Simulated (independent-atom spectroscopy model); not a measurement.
Calculated thin-foil intensities (RBEB ionisation, xraylib yields and rates) for an ideal detector. Only a fixed set of main lines is modelled (Kα, Kβ; from Sc Lℓ, Lη, Lα, Lβ1-4,6,15, Lγ1-3; from Gd Mα and Mβ, which are rough), and Siegbahn partners within 80 eV are merged at their weighted mean. Lines under 0.5 % are left out. Conditions: 200 keV beam, spectrum up to 20 keV.

Question: Every element of the compound shows at least one peak. Which elements are present, and in what ratio?

```
energy (keV)  relative intensity
       0.183                30.1
       0.678                 7.3
       0.693                 1.9
       0.776                83.1
       0.791                23.8
       0.866                 4.6
       1.686                 2.0
       1.762                0.76
       1.922                51.9
       1.996                22.1
       2.068                 3.3
       6.925               100.0
       7.649                13.5
      14.933                28.9
      16.734                 4.7
      17.013                0.64
```

In this model the signal per atom, relative to the largest, is 0.290 for the peak at 0.183, 0.963 for the peak at 6.925, 1.00 for the peak at 1.922.

Answer: YCo₂B₂. Assignments: 0.183 B Kα1,2, 0.678 Co Lℓ, 0.693 Co Lη, 0.776 Co Lα1,2, 0.791 Co Lβ1, 0.866 Co Lβ3,4, 1.686 Y Lℓ, 1.762 Y Lη, 1.922 Y Lα1,2, 1.996 Y Lβ1, 2.068 Y Lβ3,4, 6.925 Co Kα1,2, 7.649 Co Kβ1,3, 14.933 Y Kα1,2, 16.734 Y Kβ1,3, 17.013 Y Kβ2. Intensity over signal per atom gives B 30.1/0.290 ≈ 100, Co 100.0/0.963 ≈ 100, Y 51.9/1.00 ≈ 52, in the ratio 2 : 2 : 1.
